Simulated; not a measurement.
NbN (rock salt)

```
NbN
1.0
    0.00000     2.21059     2.21059
    2.21059     0.00000     2.21059
    2.21059     2.21059     0.00000
N Nb
1 1
Direct
  0.00000   0.00000   0.00000
  0.50000   0.50000   0.50000
```

In this cell atom 2 (Nb, nearest neighbour N at 2.211 Å; its periodic images, 3.1 Å or more away, move with it) is moved by s along Cartesian [110], unit vector (0.707, 0.707, 0.000); all other atoms and the cell stay fixed.

All values below come from PBE (plane waves to 420 eV, PAW, scalar-relativistic). k mesh 15×15×15 (Γ-centred), Fermi-Dirac smearing 0.05 eV. The energy includes the smearing's −TS. With partly filled bands, energies and forces of such displacements shift with the k mesh and the smearing. NbN is run without spin polarisation. NbN was relaxed with its symmetry unable to fall. The PAW data are the program's earlier set. This is a high-temperature form of NbN. The zero of ΔE is the undisplaced structure. The last digit holds for this mesh only.

```json
[
 {"s (Å)": "-0.440", "ΔE (meV/cell)": "836.6"},
 {"s (Å)": "-0.352", "ΔE (meV/cell)": "511.2"},
 {"s (Å)": "-0.264", "ΔE (meV/cell)": "272.2"},
 {"s (Å)": "-0.176", "ΔE (meV/cell)": "111.5"},
 {"s (Å)": "-0.088", "ΔE (meV/cell)": "25.7"},
 {"s (Å)": "0.000", "ΔE (meV/cell)": "0.0"},
 {"s (Å)": "0.088", "ΔE (meV/cell)": "25.7"},
 {"s (Å)": "0.176", "ΔE (meV/cell)": "111.5"},
 {"s (Å)": "0.264", "ΔE (meV/cell)": "272.2"},
 {"s (Å)": "0.352", "ΔE (meV/cell)": "511.2"},
 {"s (Å)": "0.440", "ΔE (meV/cell)": "836.6"}
]
```

Problem. What force constant k = d²E/ds² at s = 0 does the table give?

Solution. 6.4 eV/Å². It is the second difference of the nearest points, corrected with the next pair.

Problem. With k = 6.57 eV/Å² from the forces, is the well harmonic out to s = 0.440 Å?

Solution. ½ks² = 636 meV/cell against the computed 837 meV/cell, so the well is stiffer than harmonic there.

(A displaced cell: forces are minus the slopes of the energy, force constants its curvatures, and phonons follow from these.)
